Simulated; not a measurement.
A run. Input:

Input:
```yaml
crystal:
  lattice:
    - [3.14588007, 0.0, 0.0]
    - [-1.572940035, 2.7244120579, 0.0]
    - [0.0, 0.0, 5.0883477475]
  atoms:
    - { symbol: Zr, position: [0.3333333333, 0.6666666667, 0.75] }
    - { symbol: Zr, position: [0.6666666667, 0.3333333333, 0.25] }
kpoints:
  mp_grid: { grid: [15, 15, 8] }
basis: { xc_grid: 2 }
hamiltonian:
  xc: lda
  pseudopotentials: { paw: { folder: ./paw }, kind: paw }
scf:
  occupations: { method: gaussian, width: 0.1 }
relax:
  f_tol: 0.002
  max_steps: 60
  cell: { stress_tol: 0.008 }
output: { eigenvalues: true }
```

Output (shortened):

```
Pseudopotential: Zr, paw, valence charge 12
Functional definition: SPW92
Crystal: 2 atoms, lattice volume = 43.611 Å³
Basis set: ecut = 420 eV, 845 PW (Γ), exchange–correlation on 48×48×72 points (8 copies of the dense FFT grid, shifted against one another)
Bands: 16, of which v1, the nominal top of the filled ones, is band 12 counted from 1 (11 counted from 0)
Symmetry: 24 space group operations
Space group: P63/mmc (ITA 194), of the structure as read, at distance tolerance 3.5e-5 Å
k-points: 135 of 1800
SCF iter   1: F=—  HF=-8155.143051 eV  |F-HF|=—  |Δ(HF+E_count)|=         —  Δρ=2.86e-2  dr2=4.33e-1  ethr=3.10e-3  ⟨swp⟩=5.0  Hψ=9247  notcnv=0
preconditioner: auto → Kerker (q_TF=auto, 2.470 Å⁻¹)
SCF iter   2: F=—  HF=-8155.026955 eV  |F-HF|=—  |Δ(HF+E_count)|=   1.16e-1  Δρ=1.69e-2  dr2=1.46e-1  ethr=1.80e-3  ⟨swp⟩=2.0  Hψ=3708  notcnv=0  defer=11
SCF iter   3: F=—  HF=-8154.974889 eV  |F-HF|=—  |Δ(HF+E_count)|=   5.21e-2  Δρ=1.88e-3  dr2=1.08e-3  ethr=6.10e-4  ⟨swp⟩=3.0  Hψ=4244  notcnv=0  defer=11
SCF iter   4: F=—  HF=-8154.974827 eV  |F-HF|=—  |Δ(HF+E_count)|=   6.27e-5  Δρ=2.88e-4  dr2=2.42e-5  ethr=4.48e-6  ⟨swp⟩=2.3  Hψ=3741  notcnv=0  defer=11
SCF iter   5: F=—  HF=-8154.974826 eV  |F-HF|=—  |Δ(HF+E_count)|=   4.18e-7  Δρ=3.52e-5  dr2=3.42e-7  ethr=1.01e-7  ⟨swp⟩=2.3  Hψ=3408  notcnv=0  defer=11
SCF iter   6: F=-8154.974826 eV  HF=-8154.974826 eV  |F-HF|=5.34e-10  |Δ(HF+E_count)|=   3.23e-8  Δρ=5.81e-6  dr2=8.50e-9  ethr=4.17e-10  ⟨swp⟩=5.1  Hψ=9662  notcnv=0
SCF 1 converged in 6 iterations: F = -8154.974826 eV  dr2 = 8.50e-9
relax step   1: F+E_penalty+E_count = -8154.97482641 eV  Δ(F+E_penalty+E_count) = +0.000e0 eV  max|allowed force component| = 6.939e-17 eV/Å  Δτ_max = 0.0000 Å  P = -0.073 GPa  Ω = 43.611 Å³  (6 SCF iters, dr2 threshold 1.00e-7 eV, accepted)
Crystal: 2 atoms, lattice volume = 43.539 Å³
iter 1 solved again at ethr=9.26e-9 eV; its pass at ethr=3.10e-3 eV (dr2=2.22e-6 eV) is discarded
SCF iter   1: F=—  HF=-8154.974847 eV  |F-HF|=—  |Δ(HF+E_count)|=         —  Δρ=6.84e-5  dr2=1.35e-6  ethr=9.26e-9  ⟨swp⟩=3.6  Hψ=15358  notcnv=0
preconditioner: auto → Kerker (q_TF=auto, 2.470 Å⁻¹)
SCF iter   2: F=—  HF=-8154.974847 eV  |F-HF|=—  |Δ(HF+E_count)|=   1.86e-7  Δρ=4.03e-5  dr2=5.32e-7  ethr=5.61e-9  ⟨swp⟩=1.0  Hψ=2160  notcnv=0
SCF iter   3: F=-8154.974847 eV  HF=-8154.974847 eV  |F-HF|=1.46e-11  |Δ(HF+E_count)|=   1.42e-7  Δρ=3.94e-6  dr2=4.49e-9  ethr=1.33e-10  ⟨swp⟩=3.0  Hψ=8405  notcnv=0
SCF 2 converged in 3 iterations: F = -8154.974847 eV  dr2 = 4.49e-9
relax step   2: F+E_penalty+E_count = -8154.97484655 eV  Δ(F+E_penalty+E_count) = -2.014e-5 eV  max|allowed force component| = 3.701e-17 eV/Å  Δτ_max = 0.0000 Å  P = +0.081 GPa  Ω = 43.539 Å³  energy of the carried Pulay correction = +3.091e-6 eV  (3 SCF …
Crystal: 2 atoms, lattice volume = 43.570 Å³
iter 1 solved again at ethr=3.44e-10 eV; its pass at ethr=3.10e-3 eV (dr2=8.25e-8 eV) is discarded
SCF iter   1: F=—  HF=-8154.974855 eV  |F-HF|=—  |Δ(HF+E_count)|=         —  Δρ=1.44e-5  dr2=9.24e-8  ethr=3.44e-10  ⟨swp⟩=3.6  Hψ=15465  notcnv=0
preconditioner: auto → Kerker (q_TF=auto, 2.470 Å⁻¹)
SCF iter   2: F=—  HF=-8154.974855 eV  |F-HF|=—  |Δ(HF+E_count)|=   6.48e-9  Δρ=8.55e-6  dr2=3.44e-8  ethr=3.44e-10  ⟨swp⟩=1.0  Hψ=2171  notcnv=0
SCF iter   3: F=-8154.974855 eV  HF=-8154.974855 eV  |F-HF|=1.00e-10  |Δ(HF+E_count)|=   4.01e-9  Δρ=1.05e-6  dr2=4.02e-10  ethr=1.23e-10  ⟨swp⟩=4.0  Hψ=7555  notcnv=0
SCF 3 converged in 3 iterations: F = -8154.974855 eV  dr2 = 4.02e-10
relax step   3: F+E_penalty+E_count = -8154.97485451 eV  Δ(F+E_penalty+E_count) = -7.962e-6 eV  max|allowed force component| = 3.516e-16 eV/Å  Δτ_max = 0.0000 Å  P = +0.006 GPa  Ω = 43.570 Å³  energy of the carried Pulay correction = +1.773e-6 eV  (3 SCF …
Crystal: 2 atoms, lattice volume = 43.572 Å³
iter 1 solved again at ethr=8.49e-11 eV; its pass at ethr=3.10e-3 eV (dr2=2.04e-8 eV) is discarded
SCF iter   1: F=—  HF=-8154.974855 eV  |F-HF|=—  |Δ(HF+E_count)|=         —  Δρ=6.29e-6  dr2=1.66e-8  ethr=8.49e-11  ⟨swp⟩=3.3  Hψ=15142  notcnv=0
preconditioner: auto → Kerker (q_TF=auto, 2.470 Å⁻¹)
SCF iter   2: F=—  HF=-8154.974855 eV  |F-HF|=—  |Δ(HF+E_count)|=   3.20e-9  Δρ=3.89e-6  dr2=6.82e-9  ethr=6.92e-11  ⟨swp⟩=1.0  Hψ=2160  notcnv=0
SCF iter   3: F=-8154.974855 eV  HF=-8154.974855 eV  |F-HF|=3.64e-12  |Δ(HF+E_count)|=   2.16e-9  Δρ=3.93e-7  dr2=2.62e-11  ethr=2.19e-12  ⟨swp⟩=3.0  Hψ=8233  notcnv=0
SCF 4 converged in 3 iterations: F = -8154.974855 eV  dr2 = 2.62e-11
relax step   4: F+E_penalty+E_count = -8154.97485460 eV  Δ(F+E_penalty+E_count) = -9.262e-8 eV  max|allowed force component| = 1.064e-16 eV/Å  Δτ_max = 0.0000 Å  P =  0.000 GPa  Ω = 43.572 Å³  energy of the carried Pulay correction = +1.678e-6 eV  (3 SCF …
Crystal: 2 atoms, lattice volume = 43.572 Å³
iter 1 solved again at ethr=1.21e-7 eV; its pass at ethr=3.10e-3 eV (dr2=2.90e-5 eV) is discarded
SCF iter   1: F=—  HF=-8154.974853 eV  |F-HF|=—  |Δ(HF+E_count)|=         —  Δρ=1.48e-6  dr2=1.29e-10  ethr=1.21e-7  ⟨swp⟩=3.0  Hψ=16246  notcnv=0
preconditioner: auto → Kerker (q_TF=auto, 2.470 Å⁻¹)
SCF iter   2: F=—  HF=-8154.974853 eV  |F-HF|=—  |Δ(HF+E_count)|=   2.44e-7  Δρ=6.75e-7  dr2=2.69e-11  ethr=5.36e-13 (applied; sched 1.00e-12)  ⟨swp⟩=3.0  Hψ=5445  notcnv=0
SCF iter   3: F=—  HF=-8154.974853 eV  |F-HF|=—  |Δ(HF+E_count)|=  9.09e-12  Δρ=1.79e-7  dr2=2.96e-12  ethr=1.12e-13 (applied; sched 1.00e-12)  ⟨swp⟩=1.0  Hψ=2160  notcnv=0
SCF iter   4: F=-8154.974853 eV  HF=-8154.974853 eV  |F-HF|=3.64e-12  |Δ(HF+E_count)|=  3.64e-12  Δρ=2.96e-8  dr2=2.98e-13  ethr=1.00e-12  ⟨swp⟩=4.1  Hψ=7732  notcnv=0
SCF 5 converged in 4 iterations: F = -8154.974853 eV  dr2 = 2.98e-13
relax step   5: F+E_penalty+E_count = -8154.97485258 eV  Δ(F+E_penalty+E_count) = +2.022e-6 eV  max|allowed force component| = 1.110e-16 eV/Å  Δτ_max = 0.0000 Å  P =  0.000 GPa  Ω = 43.572 Å³  stress off target by 6.99e-4 GPa  SCF on the basis re-selected at …
basis re-selected at this cell: Δ(F+E_penalty+E_count) = +2.022e-6 eV, ΔP =  0.000 GPa vs the last step
the relaxation is at rest under the 24 symmetry operations that the run kept from its start: a minimum is not shown …
SCF converged after 4 iterations
Stability not checked: this state was not tested for a lower state beside it, because too few of the mixer's solves of this state at the end of the SCF gave a …
Free energy (F): -8154.974853 eV
Harris-Foulkes:  -8154.974853 eV  (|F-HF|=3.64e-12)
Internal energy: -8154.964217 eV  (E = F + TS)
E sigma→0 (E₀):  -8154.969535 eV
Entropy (-TS):   -0.010636 eV (-5.318 meV/atom)
Fermi energy:    14.820293 eV
--- Per-component energies (eV) ---
  E_band       = -171.199524
  E_kinetic    = 635.115972
  E_local      = -1155.096255  (includes V_loc(G=0)·N_el)
  E_nonlocal   = 159.213885
  E_hartree    = 375.099523
  E_xc         = -307.804882
  E_vxc        = -365.857518  (∫ρ·V_xc dr)
  E_paw        = -5717.995549  (= ΣΔE_a)
  E_vpaw       = -194.774609  (= ΣTr[D̂ρ^β])
  E_aug_tail   = -0.000048  (compensation charges beyond the density's cutoff)
  E_ewald      = -2144.237663
  E_core_change = 0.740800  (= ΣΔE_core)
  E_smearing   = -0.010636  (= −TS)
  E_closure    = 0.000000  (closes the sum)
  Σ components = -8154.974853   (vs F -8154.974853, Δ=0.00e0)
  [band-id]    e_kinetic+e_local+e_nonlocal+2·e_hartree+e_vxc+e_vpaw+e_augmentation_tail = -171.199527   (vs E_band -171.199524, Δ=-3.37e-6)
--- Forces (eV/Å), atoms counted from 1 ---
  atom   1  Zr     0.00000000     0.00000000     0.00000000
  atom   2  Zr     0.00000000     0.00000000     0.00000000
  max |Σ_I F_I| component: 1.85e-17 eV/Å
--- Stress (GPa, compression-positive) ---
       -0.000699       0.000000       0.000000
        0.000000      -0.000699       0.000000
        0.000000       0.000000       0.000608
  P = ⅓ Tr σ = -0.0003 GPa (-0.003 kbar)
--- Band table (eV; the first three rows and the last of 135) ---
  k-point 0: bands = ["-33.7532", "-33.5593", "-12.4477", "-11.3687", "-11.3687", "-11.2303", "-11.2086", "-11.2086", "9.0545", "11.5848", "15.6671", "15.6786", "15.6786", "16.1862", "16.3938", "16.3938"]
  k-point 1: bands = ["-33.7460", "-33.5669", "-12.4046", "-11.3627", "-11.3627", "-11.2805", "-11.2148", "-11.2148", "9.1930", "11.5857", "15.5654", "15.6158", "15.6158", "15.9202", "16.2962", "16.2962"]
  k-point 2: bands = ["-33.7253", "-33.5882", "-12.2808", "-11.4215", "-11.3455", "-11.3455", "-11.2323", "-11.2323", "9.5874", "11.5391", "15.2998", "15.3437", "15.5230", "15.5230", "16.0635", "16.0635"]
  k-point 134: bands = ["-33.5204", "-33.5204", "-12.1735", "-12.1735", "-11.9163", "-11.9163", "-11.4291", "-11.4291", "13.2259", "13.2259", "13.4818", "13.4818", "14.8788", "14.8788", "16.8808", "16.8808"]
--- Relaxed structure (4 steps of the walk, 4 accepted, 1 SCFs on fresh bases) ---
  F+E_penalty+E_count = -8154.97485258 eV   max|allowed force component| = 1.110e-16 eV/Å   (the final SCF, on the basis selected at the relaxed cell)
  cell:  # Å, volume = 43.5718 Å³
    - [3.143260542872105, 0.0, 0.0]
    - [-1.5716302714360526, 2.7221434808405087, 0.0]
    - [0.0, 0.0, 5.092297680370279]
  atoms:
    - { symbol: Zr, position: [0.33333333333333337, 0.6666666666666667, 0.7500000000000001] }
    - { symbol: Zr, position: [0.6666666666666667, 0.33333333333333337, 0.25000000000000006] }
```

Cost: very roughly 40 core-seconds on shared cores.

Space group P6_3/mmc (hcp (Mg type)). Symmetry was held in the LDA relaxation. The run is not spin-polarised. Scalar-relativistic: spin–orbit coupling is off unless named, which matters more the heavier the elements.

Potentials: the earlier of the program's two PAW sets. The files were generated under PBE; for other functionals the program regenerates the frozen cores, and for LDA and PBEsol the local potential too.

The program is a plane-wave DFT code.
